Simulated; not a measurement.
SiO$_{2}$ in space group C222_1 (No. 20; Si on 8c, O on 8c, O on 4b, O on 4a) is relaxed with plane-wave PAW r²SCAN. What lattice parameters of the conventional cell result?

a = 4.931 Å, b = 8.821 Å, c = 8.205 Å.

Give the free coordinates with the occupied sites.

In one choice of origin and axes:

```json
[
 {"atom": "Si", "site": "8c", "symmetry": "1", "x": "0.0911", "y": "0.3361", "z": "0.4372"},
 {"atom": "O", "site": "8c", "symmetry": "1", "x": "0.1602", "y": "0.7183", "z": "0.0488"},
 {"atom": "O", "site": "4b", "symmetry": ".2.", "x": "0.0000", "y": "0.3458", "z": "0.2500"},
 {"atom": "O", "site": "4a", "symmetry": "2..", "x": "0.3085", "y": "0.0000", "z": "0.0000"}
]
```

Is it a metal or does it have a gap at this level?

A gap of 6.33 eV.

The workflow started from a Materials Project entry (that database holds measured and hypothetical structures alike); the Crystallography Open Database files this formula in space group No. 20, but the cells were not matched. It is not the phase usual at ambient conditions (space group No. 92, 152, 154). Symmetry was held in the r²SCAN relaxation; whether a distortion lowers the energy is not shown.

Potentials: the later of the program's two PAW sets.
